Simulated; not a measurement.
# Mo4C3: competing structures

Theory: DFT PBE, scalar-relativistic, plane waves, PAW. All cells share a 420 eV cutoff and Γ-centred k meshes spaced at most about 0.3 Å⁻¹ (about 0.25 or finer for metals, 2π included). Spin is collinear in cells that carry moments; the others ran without spin or lost their moments.

Formation energies are uncorrected and refer to the elements' standard structures at the same level.

These are static total energies at zero pressure. Larger cells and other orderings weren't all tried, so the list isn't exhaustive. The reference form of C is held partly by dispersion forces, which this level lacks. Another magnetic order may lie lower.

Invented guesses and database cells were relaxed alike, and ends that match in structure, energy and magnetic state were merged. ΔE counts from the first row. Coordination counts C atoms around Mo (those within 1.25 times the shortest such distance or 1.15 times the sum of covalent radii; the shortest distance is added where it is long for a bond; a slash parts the counts of unlike sites). The ends were matched against large subsets of the Crystallography Open Database and the Materials Project, so a missing match doesn't prove that a structure is unreported.

| # | reached from | type and space group | atoms | Å³/atom | coordination | ΔE (meV/atom) | gap on mesh (eV) | moments | in databases |
| --- | --- | --- | --- | --- | --- | --- | --- | --- | --- |
| 1 | a relaxed cell, shaken at random and relaxed again | I4/mmm (No. 139) | 7 | 11.4 | Mo 4/5 | 0 | 0.00 | none | no match |
| 2 | a Materials Project cell | R-3m (No. 166) | 7 | 11.4 | Mo 3/6 | 39 | 0.00 | none | Materials Project |
| 3 | random cell | P-62m (No. 189) | 7 | 12.0 | Mo 3/6 from 2.7 Å | 1598 | 0.00 | none | no match |
| 4 | random cell | P4/mmm (No. 123) | 7 | 17.0 | Mo 2 | 1639 | 0.00 | parallel, 1.1 μB | no match |
| 5 | random cell | F-43m (No. 216) | 7 | 24.3 | Mo 2 | 2870 | 0.00 | none | no match |

The lowest: Space group I4/mmm (No. 139), tetragonal, a = 4.326 Å, c = 8.544 Å. Around Mo on a site of symmetry 4mm lie 5 C at 2.07–2.16 Å; Mo on a site of symmetry mmm is surrounded by 4 C at 2.14–2.16 Å; C on a site of symmetry -4m2 has 6 Mo at 2.14–2.16 Å; C on a site of symmetry 4/mmm has 6 Mo at 2.07–2.16 Å. Its energy over the elements is +0.01 eV/atom. The formation energy is too near zero to say whether this cell lies below the elements. It is an invented cell; the lowest one relaxed from a database has space group R-3m (No. 166) and lies 39 meV/atom higher.

```xyz
7
Lattice="-2.1628 2.1628 4.2718 2.1628 -2.1628 4.2718 2.1628 2.1628 -4.2718" Properties=species:S:1:pos:R:3 pbc="T T T"
Mo    0.0000    0.0000    6.4711
Mo    0.0000    2.1628    0.0000
Mo    0.0000    0.0000    2.0725
Mo    2.1628    0.0000    0.0000
C     0.0000    2.1628    2.1359
C     2.1628    0.0000    2.1359
C     0.0000    0.0000    0.0000
```

The second: Space group R-3m (No. 166), trigonal, a = 3.077 Å, c = 29.248 Å. Around Mo on its first site lie 6 C at 2.20 Å; around Mo on its second site lie 3 C at 2.07 Å; around C on a site of symmetry 3m lie 3 Mo at 2.07 Å and 3 Mo at 2.20 Å; C on a site of symmetry -3m is surrounded by 6 Mo at 2.20 Å. Counting C atoms around Mo, the first has Mo 4/5 and the second has Mo 3/6. Shaken at random and relaxed again, row 5 falls into row 1, 2.87 eV/atom lower, so it is a saddle point or a shallow minimum. Cells without such a test can be saddle points.

```
Mo C
1.0
     1.53868    0.88836    9.74919
    -1.53868    0.88836    9.74919
     0.00000   -1.77671    9.74919
Mo C
4 3
Direct
  0.87796 0.87796 0.87796
  0.12204 0.12204 0.12204
  0.37489 0.37489 0.37489
  0.62511 0.62511 0.62511
  0.25573 0.25573 0.25573
  0.50000 0.50000 0.50000
  0.74427 0.74427 0.74427
```

Some types were kept out of the candidates beforehand, so the set may lack a known form.
